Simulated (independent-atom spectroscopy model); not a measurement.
# Dy₃In₅: microprobe k-ratios

Material: Dy₃In₅, density 8.626 g/cm³ (from a DFT-relaxed cell). k-ratios are calculated against notional pure-element standards by Monte Carlo with 8000 tracks; absorption is included, secondary fluorescence is not, and H to Be give no line.

Beam 20 keV at normal incidence, take-off angle 40°.

| line | mass share (%) | k-ratio | k / mass fraction | escaping fraction | mean depth (nm) |
| --- | --- | --- | --- | --- | --- |
| Dy Lα | 45.9 | 0.426 | 0.93 | 0.90 | 270 |
| In Lα | 54.1 | 0.502 | 0.93 | 0.74 | 310 |

Run: 0.90 s of CPU time on 1 thread of Intel(R) Xeon(R) Processor @ 2.60GHz (shared host), peak memory 0.87 GiB. The time includes the standards where they had not yet been cached.
